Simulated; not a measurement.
A starting guess for Na:

```
CELL_PARAMETERS angstrom
     -2.11500     2.11500     2.11500
      2.11500    -2.11500     2.11500
      2.11500     2.11500    -2.11500
ATOMIC_POSITIONS crystal
  Na 0.00000 0.00000 0.00000
```

Problem. What pressure does plane-wave PAW PBE find here?

Solution. -0.2 GPa.

Problem. Cell and atoms are relaxed under the start's symmetry. What changes?

Solution. The volume shrinks by 2.5 % and the energy changes by -1 meV/atom; space group Im-3m. Structure at the end of this first relaxation, on a coarse k-mesh:
```
CELL_PARAMETERS angstrom
     -2.09710     2.09710     2.09710
      2.09710    -2.09710     2.09710
      2.09710     2.09710    -2.09710
ATOMIC_POSITIONS crystal
  Na 0.00000 0.00000 0.00000
```

The PBE relaxation kept the symmetry of its start.

Potentials: the earlier of the program's two PAW sets.
